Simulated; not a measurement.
# Relaxing InBi$_{3}$

Level of theory: DFT PBEsol, scalar-relativistic, plane waves, PAW. (420 eV cutoff, 6×6×6 k-mesh, Gaussian smearing of 0.10 eV, no spin polarisation)

What was changed in InP3: P → Bi on all its sites, cell and atoms relaxed.

Spin–orbit coupling is left out, which can shift energies with elements as heavy as these.

Command:

```bash
dft run input.yaml --threads 2 --pin off --max-ram 5120MiB --backend cpu --events-out ev --progress --plain --runs-dir out
```

Input:

```yaml
crystal:
  lattice:
    - [4.477000335, 2.5847973486, 3.6455407089]
    - [-4.477000335, 2.5847973486, 3.6455407089]
    - [0.0, -5.1695946972, 3.6455407089]
  atoms:
    - { symbol: In, position: [0.282583973, 0.282583973, 0.282583973] }
    - { symbol: In, position: [0.717416027, 0.717416027, 0.717416027] }
    - { symbol: Bi, position: [0.7520040716, 0.2315883458, 0.7520040716] }
    - { symbol: Bi, position: [0.7520040716, 0.7520040716, 0.2315883458] }
    - { symbol: Bi, position: [0.2315883458, 0.7520040716, 0.7520040716] }
    - { symbol: Bi, position: [0.2479959284, 0.7684116542, 0.2479959284] }
    - { symbol: Bi, position: [0.7684116542, 0.2479959284, 0.2479959284] }
    - { symbol: Bi, position: [0.2479959284, 0.2479959284, 0.7684116542] }
basis:
  ecutwfc: 420
kpoints:
  mp_grid: { grid: [6, 6, 6] }
hamiltonian:
  xc: pbesol
scf:
  occupations: { method: gaussian, width: 0.1 }
output:
  forces: true
  stress: true
  eigenvalues: true
relax:
  adjacent_minimum: "off"
  f_tol: 0.01
  max_steps: 60
  cell: { stress_tol: 0.1 }
```

F is the free energy. Steps run on the plane waves of an earlier cell, but the last one, and at times one on the way, on a freshly chosen basis, so a repeated geometry can differ a little in energy.

At step 14 the energy rises: a step can overshoot before the optimiser corrects it.

Steps:

```tsv
step	F − F(1) (eV)	largest force component (eV/Å)	V (Å³/atom)	P (GPa)
1	0.0000	0.211	31.640	0.22
2	-0.0424	0.117	31.698	0.01
3	-0.0505	0.077	31.648	0.07
4	-0.0588	0.043	31.638	-0.03
5	-0.0654	0.072	31.433	0.07
6	-0.0645	0.157	31.208	-0.04
7	-0.0742	0.034	31.318	0.01
8	-0.0777	0.014	31.061	0.06
9	-0.0789	0.007	31.167	-0.01
10	-0.0803	0.005	31.162	-0.01
11	-0.0905	0.043	31.109	0.08
12	-0.0977	0.029	31.273	-0.23
13	-0.1215	0.062	31.023	0.17
14	-0.0817	0.117	31.123	0.08
15	-0.1237	0.017	31.271	-0.24
16	-0.1258	0.008	31.057	0.03
17	-0.1249	0.008	31.057	0.03
```

Relaxed structure:

```
CELL_PARAMETERS angstrom
4.30149 2.48347 3.87631
-4.30149 2.48347 3.87631
0.00000 -4.96693 3.87631
ATOMIC_POSITIONS crystal
In 0.33344 0.33344 0.33344
In 0.66656 0.66656 0.66656
Bi 0.74788 0.16946 0.74788
Bi 0.74788 0.74788 0.16946
Bi 0.16946 0.74788 0.74788
Bi 0.25212 0.83054 0.25212
Bi 0.83054 0.25212 0.25212
Bi 0.25212 0.25212 0.83054
```

The structure is trigonal, space group R-3m (No. 166). Conventional cell: a = 8.603 Å, b = 8.603 Å, c = 11.629 Å, α = 90.00°, β = 90.00°, γ = 120.00°. In (site symmetry 3m) has 6 Bi at 3.15 to 3.32 Å as nearest neighbours. Bi (site symmetry m) has 4 Bi at 3.15 to 3.33 Å and 2 In at 3.15 to 3.32 Å as nearest neighbours.

The run converged. The run took 2.3 min on 2 threads of Intel(R) Xeon(R) 6975P-C (Granite Rapids) (shared host), peak memory 0.89 GiB.